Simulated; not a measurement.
NaNbO3 (cubic perovskite)

```
CELL_PARAMETERS angstrom
      3.94425     0.00000     0.00000
      0.00000     3.94425     0.00000
      0.00000     0.00000     3.94425
ATOMIC_POSITIONS crystal
  Na 0.00000 0.00000 0.00000
  Nb 0.50000 0.50000 0.50000
  O  0.00000 0.50000 0.50000
  O  0.50000 0.50000 0.00000
  O  0.50000 0.00000 0.50000
```

E(V) scan at fixed shape, V₀ the volume above. Symmetry pins the atoms to their sites.

Computed with PBEsol (plane waves to 420 eV, PAW, scalar-relativistic). k mesh 9×9×9 (Γ-centred), Fermi-Dirac smearing 0.05 eV. Compression counts positive. NaNbO3 is run without spin polarisation. NaNbO3 was relaxed with its symmetry unable to fall. This is a high-temperature form of NaNbO3.

At one point of the scan the stress tensor (GPa) is:

```
   -8.5      0.0      0.0
    0.0     -8.5      0.0
    0.0      0.0     -8.5
```

Task: Which point is it?
A. V/V₀ = 1.025
B. V/V₀ = 1.050
C. V/V₀ = 1.100
D. V/V₀ = 1.075

Result: B, V/V₀ = 1.050

(Under strain, the slope of the energy per volume gives the stress and its curvature an elastic modulus.)
